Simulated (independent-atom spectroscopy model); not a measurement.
Calculated thin-foil intensities (RBEB ionisation, xraylib yields and rates) for an ideal detector. Only a fixed set of main lines is modelled (Kα, Kβ; from Sc Lℓ, Lη, Lα, Lβ1-4,6,15, Lγ1-3; from Gd Mα and Mβ, which are rough), and Siegbahn partners within 80 eV are merged at their weighted mean. Lines under 0.5 % are left out. Conditions: 200 keV beam, spectrum up to 20 keV.

Problem. Every element of the compound shows at least one peak. Which elements are present, and in what ratio?

```
energy (keV)  relative intensity
       1.037                 3.1
       1.068                 1.2
       1.188                64.0
       1.219                27.1
       1.291                 3.5
       2.050               100.0
       2.127                46.6
       4.993                 2.5
       5.589                0.70
       5.633                60.6
       6.196                 4.0
       6.206                26.9
       6.317                 5.9
       6.370                0.57
       6.587                10.1
       7.183                 4.6
       7.482                 2.4
       8.266                 3.2
       9.362                 6.6
       9.443                57.8
       9.876                53.8
       9.975                0.64
      10.840                0.78
      10.854                 3.0
      10.980                 7.7
      11.071                23.6
      11.235                 3.6
      11.248                11.9
      12.942                 4.6
      13.273                0.77
      13.361                0.97
```

In this model the signal per atom, relative to the largest, is 0.640 for the peak at 1.188, 1.00 for the peak at 2.050, 0.606 for the peak at 5.633.

Solution. SmGePt. Assignments: 1.037 Ge Lℓ, 1.068 Ge Lη, 1.188 Ge Lα1,2, 1.219 Ge Lβ1, 1.291 Ge Lβ3,4, 2.050 Pt Mα1,2, 2.127 Pt Mβ, 4.993 Sm Lℓ, 5.589 Sm Lη, 5.633 Sm Lα1,2, 6.196 Sm Lβ4, 6.206 Sm Lβ1, 6.317 Sm Lβ3, 6.370 Sm Lβ6, 6.587 Sm Lβ2,15, 7.183 Sm Lγ1, 7.482 Sm Lγ2,3, 8.266 Pt Lℓ, 9.362 Pt Lα2, 9.443 Pt Lα1, 9.876 Ge Kα1,2, 9.975 Pt Lη, 10.840 Pt Lβ6, 10.854 Pt Lβ4, 10.980 Ge Kβ1,3, 11.071 Pt Lβ1, 11.235 Pt Lβ3, 11.248 Pt Lβ2,15, 12.942 Pt Lγ1, 13.273 Pt Lγ2, 13.361 Pt Lγ3. Intensity over signal per atom gives Ge 64.0/0.640 ≈ 100, Pt 100.0/1.00 ≈ 100, Sm 60.6/0.606 ≈ 100, in the ratio 1 : 1 : 1.
